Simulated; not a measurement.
A plane-wave DFT run (scalar-relativistic PAW potentials unless the input names others): input and command.

```yaml
crystal:
  lattice:
    - [4.7047783565, 0.0, 0.0]
    - [0.0, 4.7047783565, 0.0]
    - [0.0, 0.0, 4.7047783565]
  atoms:
    - { symbol: Ca, position: [0.0, 0.5, 0.5] }
    - { symbol: Ca, position: [0.5, 0.0, 0.5] }
    - { symbol: Ca, position: [0.5, 0.5, 0.0] }
    - { symbol: Ir, position: [0.0, 0.0, 0.0] }
basis:
  ecutwfc: 420
kpoints:
  mp_grid: { grid: [10, 10, 10] }
hamiltonian:
  xc: pbe
scf:
  occupations: { method: gaussian, width: 0.1 }
  max_iter: 80
output:
  forces: true
  eigenvalues: true
  stress: true
total_charge: -6
```

```bash
dft run input.yaml --threads 1 --pin off --max-ram 2560MiB --backend cpu --events-out ev --progress --plain --runs-dir out
```

Abridged log:
```
Pseudopotentials: kind: paw
Pseudopotential: Ca, paw, valence charge 10, recommended cutoff 420 eV (normal)
Pseudopotential: Ir, paw, valence charge 17, recommended cutoff 420 eV (normal)
Functional definition: PBE
Crystal: 4 atoms, lattice volume = 104.140 Å³
Basis set: ecut = 420 eV, 2007 PW (Γ), exchange–correlation on 64×64×64 points (8 copies of the dense FFT grid, shifted against one another)
Bands: 32, of which v1, the nominal top of the filled ones, is band 27 counted from 1 (26 counted from 0)
Symmetry: 48 space group operations
Space group: Pm-3m (ITA 221), of the structure as read, at distance tolerance 4.7e-5 Å
k-points: 56 of 1000
Initial density: superposition of atomic densities (neutral atoms scaled as one to the charged cell's electrons: chi_scale 0, normalization atom), corrected by the library's trained network
Initial wavefunctions: pseudopotential atomic-orbital guess
Functional: x = pbe(κ = 0.804, μ = 0.21951497), c = pbe(β = 0.06672455)
SCF iter   1: F=—  HF=-17408.514574 eV  |F-HF|=—  |Δ(HF+E_count)|=         —  Δρ=4.01e-1  dr2=3.93e2  ethr=1.77e-3  ⟨swp⟩=8.5  Hψ=8949  notcnv=0
SCF iter   2: F=—  HF=-17329.640195 eV  |F-HF|=—  |Δ(HF+E_count)|=    7.89e1  Δρ=9.59e-2  dr2=1.25e1  ethr=1.77e-3  ⟨swp⟩=5.7  Hψ=7929  notcnv=0  defer=47
SCF iter   3: F=—  HF=-17326.350455 eV  |F-HF|=—  |Δ(HF+E_count)|=    3.29e0  Δρ=4.52e-2  dr2=3.38e0  ethr=1.77e-3  ⟨swp⟩=3.4  Hψ=4241  notcnv=0  defer=35
SCF iter   4: F=—  HF=-17325.443889 eV  |F-HF|=—  |Δ(HF+E_count)|=   9.07e-1  Δρ=1.10e-2  dr2=1.60e-1  ethr=1.77e-3  ⟨swp⟩=3.5  Hψ=3816  notcnv=0  defer=33
SCF iter   5: F=—  HF=-17325.423383 eV  |F-HF|=—  |Δ(HF+E_count)|=   2.05e-2  Δρ=4.60e-3  dr2=3.01e-2  ethr=3.02e-4  ⟨swp⟩=2.4  Hψ=3089  notcnv=0  defer=33
SCF iter   6: F=—  HF=-17325.418217 eV  |F-HF|=—  |Δ(HF+E_count)|=   5.17e-3  Δρ=1.30e-3  dr2=5.00e-3  ethr=5.69e-5  ⟨swp⟩=2.2  Hψ=2422  notcnv=0  defer=31
SCF iter   7: F=—  HF=-17325.417576 eV  |F-HF|=—  |Δ(HF+E_count)|=   6.41e-4  Δρ=3.45e-4  dr2=3.97e-4  ethr=9.44e-6  ⟨swp⟩=2.0  Hψ=1975  notcnv=0  defer=31
SCF iter   8: F=—  HF=-17325.417490 eV  |F-HF|=—  |Δ(HF+E_count)|=   8.59e-5  Δρ=2.29e-4  dr2=7.51e-5  ethr=7.50e-7  ⟨swp⟩=2.1  Hψ=2275  notcnv=0  defer=31
SCF iter   9: F=—  HF=-17325.417298 eV  |F-HF|=—  |Δ(HF+E_count)|=   1.91e-4  Δρ=1.70e-5  dr2=6.10e-7  ethr=1.42e-7  ⟨swp⟩=2.0  Hψ=2314  notcnv=0  defer=31
SCF iter  10: F=-17325.417298 eV  HF=-17325.417298 eV  |F-HF|=1.27e-8  |Δ(HF+E_count)|=   1.09e-7  Δρ=3.12e-6  dr2=1.83e-8  ethr=1.89e-10  ⟨swp⟩=11.8  Hψ=10081  notcnv=0
SCF 1 converged in 10 iterations: F = -17325.417298 eV  dr2 = 1.83e-8
SCF converged after 10 iterations
Free energy (F): -17325.417298 eV
Harris-Foulkes:  -17325.417298 eV  (|F-HF|=1.27e-8)
Internal energy: -17325.385419 eV  (E = F + TS)
E sigma→0 (E₀):  -17325.401359 eV
Entropy (-TS):   -0.031879 eV (-7.970 meV/atom)
Fermi energy:    10.488088 eV
--- Forces (eV/Å), atoms counted from 1 ---
  atom   1  Ca     0.00000000     0.00000000     0.00000000
  atom   2  Ca     0.00000000     0.00000000     0.00000000
  atom   3  Ca     0.00000000     0.00000000     0.00000000
  atom   4  Ir     0.00000000     0.00000000     0.00000000
--- Stress (GPa, compression-positive) ---
      -41.922311       0.000000       0.000000
        0.000000     -41.922311       0.000000
        0.000000       0.000000     -41.922311
  P = ⅓ Tr σ = -41.9223 GPa (-419.223 kbar)
```

Find the fault.

The fault is a net charge on a solid that should be neutral, 6 electrons a cell too many, offset by a uniform background, so that energy and pressure hang on that convention (total_charge: not typed → -6, the first being the value of the sound run). Setting it back cures it. The run converged all the same, with a total energy on another zero, pressure -41.92 GPa (with the neutralising background of the charged cell), largest force 0.000 eV/Å, no gap on the mesh, so convergence alone doesn't show that an input is right. A reference run on usual settings, whose relaxation ended at this geometry, converged, and the end of its own relaxation has pressure -0.05 GPa, largest force 0.000 eV/Å, no gap on the mesh.

Time: 11 s on 1 thread of Intel(R) Xeon(R) CPU @ 2.80GHz (Skylake/Cascade Lake), on a shared host, peak memory 0.48 GiB.